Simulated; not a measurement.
## InP with Se replacing P: gradients before and after relaxing the atoms

Start: a supercell of InP (zinc blende type, F-43m) built from an entry of the Crystallography Open Database (COD) (the entry's cell lengths or inner coordinates differ somewhat from later room-temperature determinations), with all atoms left at the host's positions.

Space group F-43m (No. 216); a = 17.5830 Å.

| site | Wyckoff | site symmetry | x | y | z |
| --- | --- | --- | --- | --- | --- |
| In1 | 16e | .3m | 0.4167 | 0.0833 | 0.4167 |
| In3 | 24g | 2.mm | 0.7500 | 0.0833 | 0.7500 |
| In5 | 48h | ..m | 0.7500 | 0.9167 | 0.5833 |
| In14 | 4d | -43m | 0.7500 | 0.7500 | 0.7500 |
| In18 | 16e | .3m | 0.0833 | 0.5833 | 0.9167 |
| Se | 4a | -43m | 0.5000 | 0.0000 | 0.5000 |
| P29 | 48h | ..m | 0.6667 | 0.0000 | 0.6667 |
| P32 | 16e | .3m | 0.8333 | 0.8333 | 0.6667 |
| P36 | 16e | .3m | 0.1667 | 0.6667 | 0.8333 |
| P42 | 24f | 2.mm | 0.0000 | 0.6667 | 0.0000 |

One atom of each set is listed; the run and its k-mesh use a cell of 54 atoms with edges of 12.43, 12.43, 12.43 Å.

Method: Kohn–Sham DFT, PBE, plane waves and PAW, scalar-relativistic, 420 eV cutoff, Γ-centred 2×2×2 k-points, Fermi–Dirac smearing 0.01 eV, cell charge +1.

The largest force at the start is 1.7 eV/Å. Relaxing the ions at fixed cell moves them by 0.158 Å at most (atom 2, In) and 0.046 Å rms.

```tsv
site	moved (Å)	first shell before	first shell after	V_zz before (10²¹ V/m²)	η before
In1	0.158	1 Se at 2.54 Å, 3 P at 2.54 Å	3 P at 2.51 Å, 1 Se at 2.70 Å	10.73	0.00
In3	0.008	4 P at 2.54 Å	4 P at 2.53–2.54 Å	-1.20	0.44
In5	0.019	4 P at 2.54 Å	4 P at 2.53–2.54 Å	0.66	0.99
In18	0.004	4 P at 2.54 Å	4 P at 2.53–2.54 Å	0.13	0.00
Se	0.000	4 In at 2.54 Å	4 In at 2.70 Å	0.00	–
P29	0.025	4 In at 2.54 Å	4 In at 2.51–2.54 Å	1.35	0.17
P32	0.003	4 In at 2.54 Å	4 In at 2.53 Å	-0.28	0.00
P36	0.004	4 In at 2.54 Å	4 In at 2.53–2.54 Å	-0.33	0.00
P42	0.007	4 In at 2.54 Å	4 In at 2.53 Å	-0.13	0.42
```

(1) How do the gradients change?

## Answers

(1) 

```csv
site,V_zz after,η after,change of V_zz
In1,16.20,0.00,+5.47
In3,0.96,0.61,–
In5,-1.15,0.77,–
In18,0.19,0.00,+0.06
Se,0.00,–,0.00
P29,0.80,0.27,-0.55
P32,-0.080,0.00,+0.20
P36,-0.14,0.00,+0.19
P42,0.14,0.94,–
```

The largest change of V_zz along a kept axis is on In1, from 10.73 to 16.20. In per cent, |V_zz| changes by +51 on In, -40 on P (all sites that start above 0.5, bar those whose gradient vanishes or changes sign or whose main axis turns by over 40°). On In3, In5, P42 the largest principal value lies along another axis in the second run, so the two V_zz can't be compared directly. Other sites without a gradient aren't listed.

The defect repeats with the cell of 54 atoms, so it feels its images: sites between two images don't show the values beside a lone defect, and zeros or small values of η there can come from the images' arrangement. A uniform background compensates the cell's charge. Without spin–orbit coupling (the program notes it for In) the gradients can shift by some per cent, and by up to a factor of two, as the program warns.
Before: With a gap of 0.5 eV on this mesh, small gradients can still move by 0.1 × 10²¹ V/m² or more as the k-mesh gets denser. The neighbours have not yet relaxed around the defect (largest force 1.7 eV/Å), so a real crystal will differ.
After: The relaxation keeps the site symmetry -43m of the start, so the impurity can't leave its site; a start off the site could end lower. With a gap of 0.7 eV on this mesh, small gradients can still move by 0.1 × 10²¹ V/m² or more as the k-mesh gets denser.

Of two timed runs behind this (inputs of 54 atoms), the shorter took 28 s of wall time and the longer 70 s, on 4 threads of AMD EPYC 9R14 (Zen 4). Launch command: `dft run input.yaml --threads 4 --pin off --max-ram 8192MiB --backend cpu --events-out ev --progress --plain --runs-dir out`. The machines were shared, so the times are rough. The program was a development build.
